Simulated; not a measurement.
CuCl:
```yaml
crystal:
  lattice:
    - [0.00000, 2.72409, 2.72409]
    - [2.72409, 0.00000, 2.72409]
    - [2.72409, 2.72409, 0.00000]
  atoms:
    - { symbol: Cu, position: [0.00000, 0.00000, 0.00000] }
    - { symbol: Cl, position: [0.75000, 0.75000, 0.75000] }
```

Relaxed with HSE06.

Problem. Give charges and volumes of the independent atoms from Bader basins, DFT-HSE06 with PAW potentials.

Solution. 

```
atom  Bader charge (e)  Bader volume (Å³)
----  ----------------  -----------------
Cu1              +0.63               15.0
Cl2              -0.63               25.4
```

Space group F-43m (zinc blende). The cell was relaxed with HSE06 under the symmetry of its start. No spin polarisation was allowed.

Potentials: the later of the program's two PAW sets.
